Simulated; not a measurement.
Values for one crystal, relaxed and computed with plane-wave PAW r²SCAN; other levels are named.

```yaml
volume_per_atom: 13.26 Å³
electronic_character: metallic (no gap)
Gap with spin–orbit coupling: none (metallic)
Formation energy from the elements (no fitted shifts): -0.72 eV/atom
hill_bulk_and_shear_moduli: 221 and 118 GPa
Pressure derivative B′: 4.3
Elastic constants (relaxed ions, GPa): C11 = 348, C12 = 158, C44 = 136
```

### Question
Which of these materials gives this?
(A) AlRu, CsCl type
(B) TaAl, L1₀ or tetragonal B2
(C) Ga2Cu, P4/mmm (Ga on 2h, Cu on 1a)
(D) ZrIn3, I4/mmm (Zr on 2a, In on 4d, In on 2b)

### Answer
A, AlRu, CsCl type

Space group Pm-3m (CsCl type). The cell was relaxed with r²SCAN under the symmetry of its start. The run is not spin-polarised. As this level gives no gap, shear constants depend on the k-mesh and smearing (Fermi–Dirac, 0.1 eV here). The references are the lowest solids computed at this level, not always the standard phases. Scalar-relativistic: spin–orbit coupling is off unless named, which matters more the heavier the elements.

Potentials: the earlier of the program's two PAW sets. The files were generated under PBE; for other functionals the program regenerates the frozen cores, and for LDA and PBEsol the local potential too.
